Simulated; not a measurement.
LiMgBN2 (space group I-4m2)

```
CELL_PARAMETERS angstrom
     -1.88481     1.88481     4.42999
      1.88481    -1.88481     4.42999
      1.88481     1.88481    -4.42999
ATOMIC_POSITIONS crystal
  Li 0.25000 0.75000 0.50000
  Mg 0.75000 0.25000 0.50000
  B  0.50000 0.50000 0.00000
  N  0.65085 0.65085 0.00000
  N  0.34915 0.34915 0.00000
```

Two-dimensional scan of atom 4 (N, nearest neighbour B at 1.337 Å; its periodic images, 3.8 Å or more away, move with it): u runs along (0.707, 0.707, 0.000), v along (0.000, 0.000, 1.000) (Cartesian). Cell and other atoms are fixed.

Computed with r2SCAN (plane waves to 500 eV, PAW, scalar-relativistic). k mesh 10×10×10 (Γ-centred), Fermi-Dirac smearing 0.05 eV. Energies are smeared free energies. Points where atoms come too close for the PAW data are left out (x in tables, blank in figures). LiMgBN2 was relaxed with its symmetry unable to fall. This structure of LiMgBN2 comes from the Materials Project and wasn't matched to a measured cell, so whether it has been observed is unchecked.

Changes of ΔE (meV/cell) from the point u = 0.000 Å, v = 0.000 Å when one coordinate moves alone (two changes are said to add if the coupling is within 5 % of the smaller one, nearly so within 20 %):

| point | change |
|---|---|
| u = 0.000 Å, v = -0.100 Å | 316.8 |
| u = -0.200 Å, v = 0.000 Å | 190.6 |
| u = -0.100 Å, v = 0.000 Å | 46.8 |
| u = 0.100 Å, v = 0.000 Å | 46.8 |
| u = 0.200 Å, v = 0.000 Å | 190.6 |
| u = 0.000 Å, v = 0.100 Å | 218.8 |
| u = 0.000 Å, v = 0.200 Å | 738.8 |

Q: Do the two effects add at u = 0.100 Å, v = 0.100 Å? Give the computed change.

A: The sum of the single changes is 46.8 + (218.8) = 265.6; the calculation gives 284.7, so the coupling contributes 19.1 (over 20 % of the smaller single change, not additive).

Q: What is the change at u = 0.200 Å, v = -0.100 Å, where both move, and how far is it from the sum?

A: The sum of the single changes is 190.6 + (316.8) = 507.4; the calculation gives 388.0, so the coupling contributes -119.4 (over 20 % of the smaller single change, not additive).

Q: What is the change at u = -0.200 Å, v = 0.200 Å, where both move, and how far is it from the sum?

A: The sum of the single changes is 190.6 + (738.8) = 929.4; the calculation gives 1055.9, so the coupling contributes 126.5 (over 20 % of the smaller single change, not additive).

(For displaced atoms, the force is minus the slope of the energy, and its curvature is a force constant, which sets phonon frequencies.)
